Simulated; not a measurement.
# AcTe, relaxed from a CuPt-type start to space group Fm-3m (read at 0.02 Å)

Level of theory: DFT, PBEsol, scalar-relativistic, no spin polarisation; plane waves to 600 eV with PAW datasets, Γ-centred 8×8×8 mesh, 0.05 eV Gaussian smearing; PAW files: the program's generated set soft_2.

```cif
data_structure
_symmetry_space_group_name_H-M 'Fm-3m'
_symmetry_Int_Tables_number 225
_cell_length_a 6.6010
_cell_length_b 6.6010
_cell_length_c 6.6010
_cell_angle_alpha 90.000
_cell_angle_beta 90.000
_cell_angle_gamma 90.000
_cell_volume 287.63
loop_
_atom_site_label
_atom_site_type_symbol
_atom_site_symmetry_multiplicity
_atom_site_Wyckoff_symbol
_atom_site_fract_x
_atom_site_fract_y
_atom_site_fract_z
_atom_site_occupancy
Ac1 Ac 4 b 0.00000 0.50000 0.00000 1
Te1 Te 4 a 0.00000 0.00000 0.00000 1
```

The start was a prototype's sites filled with these elements, not a measured cell.

The cell above was scaled in volume, and shape and atoms were relaxed at each volume within its symmetry. Energies are counted from the cell above.

| V (Å³/atom) | ΔE (meV/atom) | P from the stress (GPa) |
| --- | --- | --- |
| 34.515 | 11.39 | 2.64 |
| 35.234 | 2.74 | 1.25 |
| 35.953 | 0.00 | 0.00 |
| 36.672 | 2.56 | -1.12 |
| 37.391 | 9.87 | -2.11 |

**Question.** Do the energies and the pressures agree? Compare −ΔE/ΔV between neighbouring points (1 meV/Å³ = 0.1602 GPa) with the mean of their pressures.

**Answer.** 
```
interval (Å³/atom)  −ΔE/ΔV (GPa)  mean P (GPa)
    34.52 to 35.23           1.9           1.9
    35.23 to 35.95           0.6           0.6
    35.95 to 36.67          -0.6          -0.6
    36.67 to 37.39          -1.6          -1.6
```
They differ by 0.02 GPa at most.

**Question.** What do the two routes give for V0, B0 and B0′?

**Answer.** A third-order Birch–Murnaghan fit of the energies: V0 = 35.95 Å³/atom, B0 = 59 GPa, B0′ = 4.6. A polynomial of P in ln V, with B = −dP/d ln V at P = 0: V0 = 35.95 Å³/atom, B0 = 59 GPa, B0′ = 4.6.

B0·V0 = 59.0 GPa × 35.95 Å³ = 13.23 eV/atom sets the scale: near the minimum ΔE ≈ ½ B0 V0 x², with x = V/V0 − 1, and a pressure of 0.6 GPa squeezes the volume by about 1 %. At the ends of the curve: x = −4.0 % predicts 10.6 meV/atom and the run gives 11.4; x = +4.0 % predicts 10.6 meV/atom and the run gives 9.9. The curve is steeper than the parabola on the compressed side and flatter on the expanded side: the bulk modulus rises with pressure.

Scalar-relativistic only: spin–orbit splittings of the heavy atoms' levels are missing. The cell is a metal with an odd number of electrons, and spin polarisation wasn't tried.

Wall times with 2 atoms in the input, where recorded: PBEsol fixed-volume relaxation (4 runs), 8.2 to 9.7 s each; PBEsol single point, 15 s. They ran on 4 threads (processor not recorded). Launch command: `dft run input.yaml --threads 4 --pin off --max-ram 4096MiB --backend cpu --events-out ev --progress --plain --runs-dir out`. This isn't a like-for-like benchmark. The program was a development build.
